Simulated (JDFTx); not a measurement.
CdAu(111) slab cut from bulk CdAu (space group Pm-3m, indices of the conventional cell, lattice of the Materials Project entry mp-2757, not re-optimised): 11 atoms in 11 planes, a 1x1 cell of 19.57 Å² (|a| = 4.753, |b| = 4.753 Å), 9.7 Å between the outermost planes, Cd outermost, slab composition Cd6Au5, cell height 25.7 Å, 6×6×1 k mesh, Fermi smearing 0.01 Ha, no spin polarisation. Whether this polymorph is the ambient one wasn't checked.

All numbers are PBE, GBRV ultrasoft potentials, plane waves to 20/100 Ha results from JDFTx (a modified build), not measurements. Vacuum. The outer atoms relax from bulk positions, keeping the cell's symmetry; the lattice is not PBE's own optimum in this code, and that strain can shift the moves by a few hundredths of an ångström. Input:

```
lattice \
  8.9820859857 4.4910430023 0.0000000000 \
  0.0000000000 7.7787146445 0.0000000000 \
  0.0000000000 0.0000000000 48.5659614029
coords-type Lattice
ion Au 0.0000000000 0.0000000000 -0.1510078720 1
ion Au 0.3333333330 0.3333333330 -0.0755039360 0
ion Au 0.6666666670 0.6666666670 0.0000000000 0
ion Au 0.0000000000 0.0000000000 0.0755039360 0
ion Au 0.3333333330 0.3333333330 0.1510078720 1
ion Cd 0.3333333330 0.3333333330 -0.1887598410 1
ion Cd 0.6666666670 0.6666666670 -0.1132559040 0
ion Cd 0.0000000000 0.0000000000 -0.0377519680 0
ion Cd 0.3333333330 0.3333333330 0.0377519680 0
ion Cd 0.6666666670 0.6666666670 0.1132559040 0
ion Cd 0.0000000000 0.0000000000 0.1887598410 1
ion-species pseudo/au_pbe_v1.upf
ion-species pseudo/cd_pbe_v1.upf
elec-cutoff 20 100
elec-ex-corr gga-PBE
coulomb-interaction Slab 001
coulomb-truncation-embed 0 0 0
kpoint-folding 6 6 1
elec-smearing Fermi 0.01
lcao-params 10
elec-n-bands 82
electronic-scf nIterations 100 energyDiffThreshold 1e-07
ionic-minimize nIterations 10 energyDiffThreshold 1e-5 knormThreshold 4e-4
dump-name vac.$VAR
dump End State Ecomponents EigStats BandEigs Forces ElecDensity IonicPositions Fillings Kpoints Dtot
```

Task: How far do the free atoms of the upper face move along the normal, and how much energy is released?

Result: Cd (atom 11) 0.00 Å, Au (atom 5) 0.16 Å (positive: outward). The free energy falls by 0.043 eV per cell, 17 mJ/m².
